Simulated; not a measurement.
Input for the program (plane-wave DFT, PAW):

```yaml
crystal:
  lattice:
    - [3.1089941869, 0.0, 0.0]
    - [-1.5544970934, 2.6924679461, 0.0]
    - [0.0, 0.0, 4.920467]
  atoms:
    - { symbol: Zr, position: [-0.0237026279, 0.0175675258, -0.0397137101] }
    - { symbol: Ti, position: [0.33333333, 0.66666667, 0.5] }
basis:
  ecutwfc: 420
kpoints:
  mp_grid: { grid: [15, 15, 8] }
hamiltonian:
  xc: pbe
scf:
  occupations: { method: gaussian, width: 0.1 }
output:
  forces: true
  stress: true
  eigenvalues: true
```

It can be run as
```bash
dft run input.yaml --threads 1 --pin off --backend cpu --events-out ev --progress --plain --runs-dir out  # memory cap (--max-ram) not shown
```

Method: DFT PBE, scalar-relativistic, plane waves, PAW.

From the run's log, abridged:

```
Pseudopotentials: kind: paw
Pseudopotential: Zr, paw, valence charge 12, recommended cutoff 420 eV (normal)
Pseudopotential: Ti, paw, valence charge 12, recommended cutoff 420 eV (normal)
Functional definition: PBE
Crystal: 2 atoms, lattice volume = 41.189 Å³
Basis set: ecut = 420 eV, 809 PW (Γ), exchange–correlation on 48×48×72 points (8 copies of the dense FFT grid, shifted against one another)
Bands: 16, of which v1, the nominal top of the filled ones, is band 12 counted from 1 (11 counted from 0)
Symmetry: 1 space group operations
Space group: P1 (ITA 1), of the structure as read, at distance tolerance 3.5e-5 Å
k-points: 901 of 1800 (time reversal used)
Initial density: superposition of atomic densities (neutral atoms: chi_scale 0, normalization atom), corrected by the library's trained network
Initial wavefunctions: pseudopotential atomic-orbital guess
Functional: x = pbe(κ = 0.804, μ = 0.21951497), c = pbe(β = 0.06672455)
SCF iter   1: F=—  HF=-6683.276960 eV  |F-HF|=—  |Δ(HF+E_count)|=         —  Δρ=6.71e-3  dr2=3.53e-2  ethr=1.77e-3  ⟨swp⟩=4.4  Hψ=59747  notcnv=0
SCF iter   2: F=—  HF=-6683.275153 eV  |F-HF|=—  |Δ(HF+E_count)|=   1.81e-3  Δρ=4.95e-3  dr2=2.42e-2  ethr=1.47e-4  ⟨swp⟩=1.0  Hψ=21624  notcnv=0
SCF iter   3: F=—  HF=-6683.273478 eV  |F-HF|=—  |Δ(HF+E_count)|=   1.67e-3  Δρ=9.88e-4  dr2=1.15e-3  ethr=1.01e-4  ⟨swp⟩=2.0  Hψ=16410  notcnv=0
SCF iter   4: F=—  HF=-6683.273390 eV  |F-HF|=—  |Δ(HF+E_count)|=   8.85e-5  Δρ=5.77e-4  dr2=5.53e-4  ethr=4.78e-6  ⟨swp⟩=2.1  Hψ=18936  notcnv=0
SCF iter   5: F=—  HF=-6683.273321 eV  |F-HF|=—  |Δ(HF+E_count)|=   6.85e-5  Δρ=2.64e-4  dr2=1.08e-4  ethr=2.30e-6  ⟨swp⟩=2.1  Hψ=17647  notcnv=0
SCF iter   6: F=—  HF=-6683.273312 eV  |F-HF|=—  |Δ(HF+E_count)|=   8.90e-6  Δρ=7.59e-5  dr2=5.97e-6  ethr=4.50e-7  ⟨swp⟩=1.2  Hψ=14559  notcnv=0
SCF iter   7: F=—  HF=-6683.273294 eV  |F-HF|=—  |Δ(HF+E_count)|=   1.84e-5  Δρ=2.06e-5  dr2=3.36e-7  ethr=2.49e-8  ⟨swp⟩=2.0  Hψ=17916  notcnv=0
SCF iter   8: F=-6683.273294 eV  HF=-6683.273294 eV  |F-HF|=2.22e-9  |Δ(HF+E_count)|=   2.11e-8  Δρ=3.64e-6  dr2=5.46e-9  ethr=4.17e-10  ⟨swp⟩=4.0  Hψ=42650  notcnv=0
SCF 1 converged in 8 iterations: F = -6683.273294 eV  dr2 = 5.46e-9
SCF converged after 8 iterations
Free energy (F): -6683.273294 eV
Harris-Foulkes:  -6683.273294 eV  (|F-HF|=2.22e-9)
Internal energy: -6683.263240 eV  (E = F + TS)
E sigma→0 (E₀):  -6683.268267 eV
Entropy (-TS):   -0.010054 eV (-5.027 meV/atom)
Fermi energy:    13.497911 eV
--- Per-component energies (eV) ---
  E_band       = -259.193480
  E_kinetic    = 605.170985
  E_local      = -1497.154590  (includes V_loc(G=0)·N_el)
  E_nonlocal   = 89.004159
  E_hartree    = 553.869108
  E_xc         = -258.911483
  E_vxc        = -312.578319  (∫ρ·V_xc dr)
  E_paw        = -4001.706834  (= ΣΔE_a)
  E_vpaw       = -251.373239  (= ΣTr[D̂ρ^β])
  E_aug_tail   = 0.000148  (compensation charges beyond the density's cutoff)
  E_ewald      = -2173.534731
  E_smearing   = -0.010054  (= −TS)
--- Forces (eV/Å), atoms counted from 1 ---
  atom   1  Zr     0.09694433    -0.04451227     0.90276776
  atom   2  Ti    -0.09694552     0.04451281    -0.90276503
--- Stress (GPa, compression-positive) ---
        0.032505       1.015845       0.175749
        1.015845       0.953176      -0.075556
        0.175749      -0.075556       1.911355
  P = ⅓ Tr σ = 0.9657 GPa (9.657 kbar)
--- Band table (eV; the first three rows and the last of 901) ---
  k-point 0: bands = ["-43.4807", "-35.0479", "-19.8195", "-19.5602", "-19.5549", "-13.1492", "-12.5915", "-12.5843", "7.7035", "10.6199", "13.9998", "14.1304", "14.2209", "14.5828", "14.6383", "15.0529"]
  k-point 1: bands = ["-43.4807", "-35.0481", "-19.8170", "-19.5602", "-19.5548", "-13.1551", "-12.5917", "-12.5843", "7.8342", "10.5944", "13.8299", "14.0797", "14.1699", "14.5279", "14.5784", "14.9362"]
  k-point 2: bands = ["-43.4806", "-35.0486", "-19.8109", "-19.5600", "-19.5548", "-13.1694", "-12.5921", "-12.5843", "8.2106", "10.4607", "13.4159", "14.0183", "14.0751", "14.3218", "14.4794", "14.6791"]
  k-point 900: bands = ["-43.4459", "-34.9175", "-19.8119", "-19.7687", "-19.6246", "-13.5081", "-13.0280", "-12.8277", "10.7641", "11.4337", "11.9677", "12.7195", "13.9164", "14.1948", "14.7475", "16.2671"]
```

The run converged.

The PBE single point behind this (2 atoms in its input) took 50 s of wall time on one thread (processor not recorded). The program was a development build.
